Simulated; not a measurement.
**Sn$_{2}$C, a known structure type with other elements, at an estimated volume**

```
CELL_PARAMETERS angstrom
0.00000 3.02593 3.02593
3.02593 0.00000 3.02593
3.02593 3.02593 0.00000
ATOMIC_POSITIONS crystal
C 0.00000 0.00000 0.00000
Sn 0.25000 0.25000 0.25000
Sn 0.75000 0.75000 0.75000
```

Level: PBEsol, no spin polarisation; 420 eV; 10×10×10 Γ-centred mesh; fermi-dirac occupations (width 0.0172 eV); the program, fixed geometry.

Task: What is the formation energy?

Result: 1.40 eV an atom against the elements' usual phases (free molecules for gases, crystals otherwise, with no correction for O₂ or N₂), so at this geometry it isn't bound against them. Relaxing would lower it.

Task: Is the cell too large or too small?

Result: The pressure is 8.4 GPa (compression positive), so with the atoms held at these fractions the cell would first expand.

Task: What do density and ELF say about some of the short contacts?

Result: C–Sn at 2.62 Å: least valence density 0.29 e/Å³ and ELF 0.34 there. Sn–Sn at 3.03 Å: least valence density 0.22 e/Å³ and ELF 0.35 there. Both are smooth PAW fields, read partly inside the augmentation spheres.

Task: Metal or insulator?

Result: It is a metal, with about 0.74 states/eV a cell as the mean within 0.25 eV of the Fermi level, mostly Sn p (59 %) and C p (25 %).

Origin: a known structure type with other elements, at an estimated volume, so it need not be a known compound.

Time and hardware: the run behind this (3 atoms in its input) took 19 s on one thread (processor not recorded). The command was `dft run input.yaml --threads 1 --pin off --max-ram 2560MiB --backend cpu --events-out ev --progress --plain --runs-dir out`. The program was a development build.
